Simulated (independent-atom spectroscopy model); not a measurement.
# X-ray reflectivity of ZrO₂ / InSb / Si

Model calculation of the specular X-ray reflectivity by Parratt recursion with Névot-Croce roughness and Henke factors; no beam divergence or background; θ is the grazing angle of incidence, not 2θ. Photon energy 8047.8 eV; layers from the top.

| layer | density (g/cm³) | thickness (nm) | roughness of its top (nm) |
| --- | --- | --- | --- |
| ZrO₂ | 5.06 | 3.96 | 0.69 |
| InSb | 5.18 | 6.7 | 0.45 |
| Si | 2.33 | substrate | 0.81 |

```tsv
θ (°)	log₁₀ R
0.1	-0.02
0.15	-0.03
0.2	-0.05
0.25	-0.17
0.3	-0.35
0.35	-0.63
0.4	-1.02
0.45	-1.55
0.5	-2.16
0.55	-2.40
0.6	-2.30
0.65	-2.29
0.7	-2.40
0.75	-2.62
0.8	-2.97
0.85	-3.46
0.9	-3.85
0.95	-3.73
1	-3.57
1.05	-3.55
1.1	-3.65
1.15	-3.85
1.2	-4.16
1.25	-4.51
1.3	-4.63
1.35	-4.52
1.4	-4.43
1.45	-4.44
1.5	-4.53
1.55	-4.70
1.6	-4.95
1.65	-5.25
1.7	-5.48
1.75	-5.56
1.8	-5.56
1.85	-5.60
1.9	-5.71
1.95	-5.91
2	-6.21
2.05	-6.58
```

The reflectivity stays below one half from 0.3° on. Away from its ends the grid shows 3 minima deeper than 0.02 in log₁₀ R, and log₁₀ R is -6.6 at 2.05°.
